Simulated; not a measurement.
## Bi2S3: gradients before and after relaxing the atoms

Start: a structure deposited in the COD, atoms as given.

Space group Pnma (No. 62); a = 11.3450, b = 3.9940, c = 11.1930 Å.

| site | Wyckoff | site symmetry | x | y | z |
| --- | --- | --- | --- | --- | --- |
| Bi1 | 4c | .m. | 0.4835 | 0.2500 | 0.3257 |
| Bi5 | 4c | .m. | 0.3407 | 0.7500 | 0.0339 |
| S9 | 4c | .m. | 0.2835 | 0.2500 | 0.1943 |
| S13 | 4c | .m. | 0.5495 | 0.7500 | 0.1286 |
| S17 | 4c | .m. | 0.3767 | 0.7500 | 0.4414 |

One atom of each set is listed.

The numbers come from a DFT calculation (PBE, plane waves and PAW, scalar-relativistic, 420 eV cutoff, Γ-centred 3×7×3 k-points, Fermi–Dirac smearing 0.02 eV).

The largest force at the start is 0.19 eV/Å. Relaxing the ions at fixed cell moves them by 0.036 Å at most (atom 4, Bi) and 0.028 Å rms. End positions:

Bi1 (0.4866, 0.2500, 0.3251)
Bi5 (0.3388, 0.7500, 0.0320)
S9 (0.2845, 0.2500, 0.1922)
S13 (0.5498, 0.7500, 0.1292)
S17 (0.3780, 0.7500, 0.4438)

```
site  moved (Å)   first shell before    first shell after  V_zz before (10²¹ V/m²)  η before
 Bi1      0.036   7 S at 2.67–3.41 Å   7 S at 2.70–3.38 Å                    10.01      0.99
 Bi5      0.031   7 S at 2.60–3.34 Å   7 S at 2.63–3.32 Å                    -24.2      0.03
  S9      0.026  3 Bi at 2.70–2.76 Å  3 Bi at 2.73–2.75 Å                    -2.47      0.53
 S13      0.007  5 Bi at 2.60–3.07 Å  5 Bi at 2.63–3.05 Å                     4.76      0.84
 S17      0.030  5 Bi at 2.67–3.34 Å  5 Bi at 2.70–3.32 Å                    -9.37      0.27
```

Task: What are V_zz and η after the relaxation?

Result: 

```tsv
site	V_zz after	η after	change of V_zz
Bi1	7.66	0.99	-2.35
Bi5	-19.52	0.08	+4.70
S9	-2.67	0.34	-0.20
S13	4.24	0.94	-0.52
S17	-8.90	0.16	+0.47
```

The largest change of V_zz is on Bi5, from -24.2 to -19.52. In per cent, |V_zz| changes by -23 to -19 on Bi, -11 to +8 on S (all sites that start above 0.5). Where |V_zz| stays above 0.1, η moves most on S9, from 0.53 to 0.34.

Spin–orbit coupling is left out, which by the program's warning shifts gradients at and beside heavy atoms such as Bi by some per cent, and by up to a factor of two.

Of two timed runs behind this (inputs of 20 atoms), the shorter took 72 s of wall time and the longer 4 min, on 2 threads of Intel Xeon at 2.5 GHz (Skylake/Cascade Lake). Launch command: `dft run input.yaml --threads 2 --pin off --max-ram 5120MiB --backend cpu --events-out ev --progress --plain --runs-dir out`. The hosts were shared, so the times are rough. The program was a development build.
